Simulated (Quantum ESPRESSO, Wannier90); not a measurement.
# SiO$_{2}$ (I-42d): Wannier90 run

Materials Project entry mp-546794; symmetrised, unrelaxed at this level. Not found in the COD (Crystallography Open Database) copy used, which has the formula in other groups; not checked further. Computed values, not measurements, from PBE: Quantum ESPRESSO (norm-conserving PseudoDojo potentials, cutoff 68 Ry, no spin polarisation, no spin-orbit coupling) on a Γ-centred 6×6×6 mesh, then Wannier90. Density: 8×8×8 mesh, cold smearing 0.01 Ry.

```
begin unit_cell_cart
ang
    4.9545800000    0.0000000000    0.0000000000
    0.0000000000    4.9545800000    0.0000000000
   -2.4772900000   -2.4772900000    3.6556700000
end unit_cell_cart
mp_grid = 6 6 6
```

Q: Which shells of neighbouring k-points and which b-vectors and weights does Wannier90 pick for this cell and mesh?

A: 
```
 *---------------------------------- K-MESH ----------------------------------*
 +----------------------------------------------------------------------------+
 |                    Distance to Nearest-Neighbour Shells                    |
 |                    ------------------------------------                    |
 |          Shell             Distance (Ang^-1)          Multiplicity         |
 |          -----             -----------------          ------------         |
 |             1                   0.255318                      8            |
 |             2                   0.286458                      2            |
 |             3                   0.298907                      4            |
 |             4                   0.414010                      8            |
 |             5                   0.422719                      4            |
 |             6                   0.478857                      8            |
 |             7                   0.493841                     16            |
 |             8                   0.510637                      8            |
       ... (lines left out)
 +----------------------------------------------------------------------------+
 | The b-vectors are chosen automatically                                     |
 | The following shells are used:                       1,  2                 |
 +----------------------------------------------------------------------------+
 |                        Shell   # Nearest-Neighbours                        |
 |                        -----   --------------------                        |
 |                          1               8                                 |
 |                          2               2                                 |
 +----------------------------------------------------------------------------+
 | Completeness relation is fully satisfied [Eq. (B1), PRB 56, 12847 (1997)]  |
 +----------------------------------------------------------------------------+
 |                  b_k Vectors (Ang^-1) and Weights (Ang^2)                  |
 |                  ----------------------------------------                  |
 |            No.         b_k(x)      b_k(y)      b_k(z)        w_b           |
 |            ---        --------------------------------     --------        |
 |             1         0.000000    0.211359    0.143229     5.596242        |
 |             2         0.211359    0.000000    0.143229     5.596242        |
 |             3         0.000000   -0.211359   -0.143229     5.596242        |
 |             4         0.000000   -0.211359    0.143229     5.596242        |
 |             5        -0.211359    0.000000   -0.143229     5.596242        |
 |             6        -0.211359    0.000000    0.143229     5.596242        |
 |             7         0.000000    0.211359   -0.143229     5.596242        |
 |             8         0.211359    0.000000   -0.143229     5.596242        |
 |             9         0.000000    0.000000    0.286458     0.496977        |
 |            10         0.000000    0.000000   -0.286458     0.496977        |
```
